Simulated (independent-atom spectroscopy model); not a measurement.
**Ion backscattering of Cr₂CuO₄**

Material: Cr₂CuO₄, density 5.439 g/cm³ (from a cell in the Crystallography Open Database). Simulated ion backscattering from a thin film (Rutherford cross sections with L'Ecuyer screening, mean atomic weights, no energy loss or resonances); ideal resolution, and atoms about as light as the ion give no peak.

Conditions: 1.5 MeV ⁴He ions, scattering angle 160°.

| energy (keV) | assignment | relative intensity | kinematic factor | cross section (b/sr) |
| --- | --- | --- | --- | --- |
| 556 | O | 20.0 | 0.3708 | 0.139 |
| 1112 | Cr | 100.0 | 0.7414 | 1.39 |
| 1174 | Cu | 73.2 | 0.7830 | 2.03 |
